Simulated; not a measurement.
WN4Si2:
```
CELL_PARAMETERS angstrom
      2.91401     0.00000     0.00000
     -1.45700     2.52361     0.00000
      0.00000     0.00000    40.00000
ATOMIC_POSITIONS crystal
  N  0.33333 0.66667 0.41234
  Si 0.66667 0.33333 0.42495
  N  0.66667 0.33333 0.46864
  W  0.00000 0.00000 0.50000
  N  0.66667 0.33333 0.53136
  Si 0.66667 0.33333 0.57505
  N  0.33333 0.66667 0.58766
```
Free-standing layer in the xy plane with vacuum along z and no interaction between images.

Relaxed with PBE. Independent particles, no excitons; A = (ω/c) L ε₂ for a thin sheet at normal incidence, 0.1 eV broadening, 12 × 12 × 1 k-mesh. This A is first order in the sheet's response and comes out too high where absorption is strong. Convergence with the k-mesh is not shown, so narrow peaks and dips may come from the mesh.

Q: Tabulate the absorbance from PBE (plane waves, PAW).

A: 

```
E (eV)  A xx (%)
------  --------
0.2          0.0
0.4          0.0
0.6          0.0
0.8          0.0
1.0          0.0
1.2          0.0
1.4          0.0
1.6          0.0
1.8          0.0
2.0          0.0
2.2          0.1
2.4          3.7
2.6          4.8
2.8         10.2
3.0         12.4
3.2         11.3
3.4         11.2
3.6         11.5
3.8         12.3
4.0         13.8
4.2         17.6
4.4         26.9
4.6         10.2
4.8         13.9
5.0         13.2
5.2          8.7
5.4         11.9
5.6          3.6
5.8         10.8
6.0         12.3
6.2         21.2
6.4         26.1
6.6         28.2
6.8         29.2
7.0         35.9
7.2         33.5
7.4         27.0
7.6         29.2
7.8         36.7
8.0         29.4
```

Space group P-6m2 (MA2Z4 (prismatic core, outer Z over the empty site)-type). The layer was typed in or built on a layer type; whether it exists free-standing was not checked. Symmetry was held in the PBE relaxation; its stability against distortions is not shown here. The run is not spin-polarised. Spin–orbit coupling is left out wherever it is not named.

Potentials: the later of the program's two PAW sets.
